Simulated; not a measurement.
Gd2O3 (bixbyite, Ia-3), PBE in a plane-wave PAW code. The conduction-band minimum lies at Γ, with 1 equivalent valley. Second derivatives d²E/dk² of the lowest band at one valley (eV·Å²), along Cartesian directions:

```tsv
direction	d²E/dk²
[100]	5.661
[010]	5.661
[001]	5.661
[110]	5.661
[101]	5.661
[011]	5.661
```

Problem. Find the principal effective masses, the density-of-states mass and the conductivity mass.

Solution. Off-diagonal terms follow from H_xy = H[110] − (H_xx + H_yy)/2, and m*/mₑ = 7.620 eV·Å² over each eigenvalue: 1.3, 1.3, 1.3. One valley's DOS mass (m₁m₂m₃)^(1/3) = 1.3, conductivity mass 3/(Σ 1/mᵢ) = 1.3 mₑ.

Problem. What effective density of states Nc follows at 300 K for parabolic valleys?

Solution. Nc = 2.509e19 × 1 × (1.3)^(3/2) / 2 (one spin channel) ≈ 1.9e19 cm⁻³.

The PBE relaxation kept the symmetry of its start. The final state is ferromagnetic, the only order run, not a proven ground state. The 4f shell is in the valence, and the state reached may lie above the lowest one. The program gave a warning on the electronic state, which may not be the lowest. No Hubbard U is applied. Scalar-relativistic: spin–orbit coupling is off unless named, which matters more the heavier the elements.

Potentials: the later of the program's two PAW sets.

Edges and masses are those of Kohn–Sham bands, whose gap is no quasiparticle gap.
